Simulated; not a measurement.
CdSe (P6_3mc), relaxed with LDA (plane waves, PAW): a = 4.2476 Å, b = 4.2476 Å, c = 13.8779 Å, α = 90.00°, β = 90.00°, γ = 120.00°.

| Item | Result |
|---|---|
| gap (eV) | 0.43 |
| B₀ by P(V) fit (GPa) | 57.8 |

Q: The same phase is relaxed and computed with HSE06 in the same code. What are the cell and these values now?

A: a = 4.347 Å, b = 4.347 Å, c = 14.181 Å, α = 90.00°, β = 90.00°, γ = 120.00°.

gap (eV): 1.50
B₀ by P(V) fit (GPa): 50.2

Not the usual ambient phase: CdSe, P6_3mc (Cd on 2a, Cd on 2b, Se on 2a, Se on 2b). All cells were relaxed under the symmetry of their starts (and spin orders); stability against distortions was not tested throughout. Scalar-relativistic: spin–orbit coupling is off unless named, which matters more the heavier the elements.

Potentials: the later of the program's two PAW sets.

The program is a plane-wave DFT code.
